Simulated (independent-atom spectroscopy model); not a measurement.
## X-ray reflectivity of GaAs / MgO

Calculated: specular X-ray reflectivity by Parratt recursion with Névot-Croce roughness and Henke factors; no beam divergence or background; θ is the grazing angle of incidence, not 2θ. Photon energy 8047.8 eV; layers from the top.

| layer | density (g/cm³) | thickness (nm) | roughness of its top (nm) |
| --- | --- | --- | --- |
| GaAs | 5.25 | 6.94 | 0.79 |
| MgO | 3.58 | substrate | 0.86 |

| θ (°) | log₁₀ R |
| --- | --- |
| 0.1 | -0.01 |
| 0.15 | -0.01 |
| 0.2 | -0.02 |
| 0.25 | -0.04 |
| 0.3 | -0.51 |
| 0.35 | -0.89 |
| 0.4 | -1.21 |
| 0.45 | -1.51 |
| 0.5 | -1.81 |
| 0.55 | -2.13 |
| 0.6 | -2.45 |
| 0.65 | -2.75 |
| 0.7 | -2.98 |
| 0.75 | -3.13 |
| 0.8 | -3.22 |
| 0.85 | -3.28 |
| 0.9 | -3.36 |
| 0.95 | -3.46 |
| 1 | -3.58 |
| 1.05 | -3.74 |
| 1.1 | -3.93 |
| 1.15 | -4.13 |
| 1.2 | -4.35 |
| 1.25 | -4.57 |
| 1.3 | -4.75 |
| 1.35 | -4.88 |
| 1.4 | -4.96 |
| 1.45 | -5.03 |
| 1.5 | -5.10 |
| 1.55 | -5.19 |
| 1.6 | -5.31 |
| 1.65 | -5.46 |
| 1.7 | -5.63 |
| 1.75 | -5.82 |
| 1.8 | -6.03 |
| 1.85 | -6.24 |
| 1.9 | -6.43 |
| 1.95 | -6.59 |
| 2 | -6.71 |
| 2.05 | -6.82 |
| 2.1 | -6.92 |
| 2.15 | -7.03 |
| 2.2 | -7.16 |
| 2.25 | -7.31 |
| 2.3 | -7.49 |
| 2.35 | -7.68 |
| 2.4 | -7.89 |
| 2.45 | -8.10 |
| 2.5 | -8.31 |
| 2.55 | -8.50 |

The reflectivity stays below one half from 0.3° on. Away from its ends the grid shows no minima deeper than 0.02 in log₁₀ R, and log₁₀ R is -8.5 at 2.55°.
